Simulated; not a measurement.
RaTe (CrB-type structure)

The computed numbers are results of PBE, scalar-relativistic (no spin polarisation) in a plane-wave PAW code at 600 eV, Γ-centred 6×6×4 mesh, 0.05 eV Gaussian smearing; PAW files: the program's generated set soft_2.

```yaml
crystal:
  lattice:
    - [2.33205, -6.81578, 0.00000]
    - [2.33205, 6.81578, 0.00000]
    - [0.00000, 0.00000, 5.59450]
  atoms:
    - { symbol: Ra, position: [0.88016, 0.11984, 0.25000] }
    - { symbol: Ra, position: [0.11984, 0.88016, 0.75000] }
    - { symbol: Te, position: [0.61844, 0.38156, 0.25000] }
    - { symbol: Te, position: [0.38156, 0.61844, 0.75000] }
```

This is a trial structure: the heavier alkaline earths' oxides and chalcogenides take the rock-salt structure.

The cell has space group Cmcm (read at 0.01 Å). In it the stress is -0.03, -0.01, 0.03, 0.00, 0.00, 0.00 GPa and the largest force component 0.004 eV/Å. Each change below starts from this cell, without further relaxation. Stress is in GPa, positive in compression, in the order xx, yy, zz, yz, xz, xy; energies are counted from the cell above.

**Question.** One atom was moved along a Cartesian axis, and these forces appeared. Which atom, and about how far?
```
atom  Fx (eV/Å)      Fy     Fz
 Ra1      0.000   0.021  0.000
 Ra2      0.000   0.148  0.000
 Te3      0.000   0.095  0.000
 Te4      0.000  -0.264  0.000
```

**Answer.** Atom 4 (Te) is moved by 0.12 Å along y; the energy changes by 15.0 meV per cell.

**Question.** One atom was moved along a Cartesian axis, and these forces appeared. Which atom, and about how far?
```tsv
atom	Fx (eV/Å)	Fy	Fz
Ra1	0.000	0.035	0.000
Ra2	0.000	0.293	0.000
Te3	0.000	0.158	0.000
Te4	0.000	-0.486	0.000
```

**Answer.** Atom 4 (Te) is moved by 0.20 Å along y; the energy changes by 44.7 meV per cell.

**Question.** A single strain component, atoms carried along, gave the stress -0.03, -0.01, 0.03, 0.21, 0.00, 0.00. Which component, and about how large?

**Answer.** An engineering strain of -1 % in yz; the energy changes by 1.2 meV per cell.

**Question.** What stress follows from an engineering strain of 2 % in xz, atoms carried along?

**Answer.** 0.00, -0.01, 0.08, 0.00, -0.48, 0.00 GPa; the energy changes by 5.4 meV per cell.
The change of the stress over the strain gives a clamped-atom stiffness of about 24 GPa for this component.
In a harmonic crystal the energy would rise by V(½Cε² − σ₀ε), with σ₀ the stress of the unstrained cell, = 5.4 meV, which matches.

**Question.** All atoms and the cell are disturbed at random:
```xyz
4
Lattice="2.3550 -6.8590 0.0641 2.3643 6.8622 -0.0310 0.0397 -0.0390 5.6144" Properties=species:S:1:pos:R:3 pbc="T T T"
Ra    2.3352   -5.2220    1.4215
Ra    2.4329    5.1973    4.2046
Te    2.3258   -1.6697    1.3903
Te    2.4242    1.6227    4.2786
```
Give the energy change, the stress and the forces.

**Answer.** 30.6 meV per cell; stress -0.62, -0.28, -0.45, 0.20, -0.19, -0.02 GPa. The gap on the mesh goes from 1.68 eV to 1.77 eV.
| atom | Fx (eV/Å) | Fy | Fz |
| --- | --- | --- | --- |
| Ra1 | 0.055 | 0.015 | 0.172 |
| Ra2 | -0.084 | -0.040 | -0.096 |
| Te3 | 0.090 | 0.074 | 0.115 |
| Te4 | -0.061 | -0.049 | -0.192 |

**Question.** All atoms and the cell are disturbed at random:
```
CELL_PARAMETERS angstrom
2.26483 -6.90488 0.00250
2.37830 6.94371 0.02420
0.03203 0.00891 5.60256
ATOMIC_POSITIONS crystal
Ra 0.86577 0.10572 0.25671
Ra 0.14105 0.90074 0.74533
Te 0.60351 0.37502 0.24323
Te 0.38968 0.61852 0.75473
```
Give the energy change, the stress and the forces.

**Answer.** 44.8 meV per cell; stress 0.16, -0.87, 0.08, -0.16, -0.27, -0.10 GPa. The gap on the mesh goes from 1.68 eV to 1.71 eV.
| atom | Fx (eV/Å) | Fy | Fz |
| --- | --- | --- | --- |
| Ra1 | 0.119 | 0.052 | -0.084 |
| Ra2 | -0.211 | -0.049 | 0.048 |
| Te3 | 0.182 | -0.177 | 0.056 |
| Te4 | -0.091 | 0.174 | -0.020 |

Kohn–Sham gaps of semilocal functionals lie under measured ones, often by a third or more. For elements this heavy, spin–orbit coupling would shift levels and gaps; it isn't included here.

Timing: 7 timed runs behind this (PBE single point; inputs of 4 atoms) took 11 to 73 s of wall time each (median 18 s), on 2 threads of Intel Xeon 6975P-C (Granite Rapids). Launch command: `dft run input.yaml --threads 2 --pin off --max-ram 3072MiB --backend cpu --events-out ev --progress --plain --runs-dir out`. The hosts were shared, so the times are rough. The program was a development build.
